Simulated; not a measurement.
MnAlGe:
```
MnAlGe
1.0
    3.85929     0.00000     0.00000
    0.00000     3.85929     0.00000
    0.00000     0.00000     5.97411
Mn Al Ge
2 2 2
Direct
  0.00000   0.00000   0.00000
  0.50000   0.50000   0.00000
  0.50000   0.00000   0.70039
  0.00000   0.50000   0.29961
  0.50000   0.00000   0.28196
  0.00000   0.50000   0.71804
```
The run is spin-polarised; directions of the spins, atom by atom: ↑ ↑ 0 0 0 0.

Relaxed with r²SCAN. Special points in fractions of this cell's reciprocal vectors: Γ (0.000, 0.000, 0.000); X (0.000, 0.500, 0.000); M (0.500, 0.500, 0.000); Z (0.000, 0.000, 0.500); R (0.000, 0.500, 0.500); A (0.500, 0.500, 0.500).

Question: List the band energies nearest the Fermi level at these points for r²SCAN in a plane-wave PAW code.

Answer: In eV from the Fermi level; about four levels below and three above (degenerate sets whole), none deeper than 8.9 eV; points with the same levels are listed once.

```tsv
k	below	above
Γ ↑	-2.00 -2.00 -1.76 -1.59	0.04 1.22 2.44 2.44
X ↑	-2.24 -2.24 -1.59 -1.59	0.78 0.78 2.90 2.90
M ↑	-1.80 -1.80 -0.64 -0.64	0.47 0.47 2.52 2.52
Z ↑	-2.15 -2.15 -1.59 -1.52 -1.52	0.04 0.06 0.06
R ↑	-2.57 -2.57 -2.26 -2.26	0.16 0.16 1.31 1.31
A ↑	-2.53 -2.53 -1.80 -1.80	0.29 0.29 3.13 3.13
Γ ↓	-1.78 -1.48 -0.52 -0.36	1.03 1.37 1.37
X ↓	-0.71 -0.71 -0.68 -0.68	1.03 1.03 1.19 1.19
M ↓	-3.25 -3.25 -1.53 -1.53	1.51 1.51 1.56 1.56
Z ↓	-1.76 -1.76 -1.70 -0.01	1.35 1.35 1.76 1.76
R ↓	-1.42 -1.42 -0.94 -0.94	1.06 1.06 1.34 1.34
A ↓	-2.16 -2.16 -0.95 -0.95	1.52 1.52 1.80 1.80
```

Space group P4/nmm. The workflow started from an entry of the Crystallography Open Database (COD). Its standing as an ambient phase is unchecked. Symmetry was held in the r²SCAN relaxation; whether a distortion lowers the energy is not shown. Spin order of the final state: ferromagnetic, chosen from 2 collinear starts compared on coarse meshes (ties went to the first, and starts can fall back to one state), not a proven ground state. Other orbital occupations within this spin state were not tried. Spin–orbit coupling is left out wherever it is not named.

Potentials: the later of the program's two PAW sets.
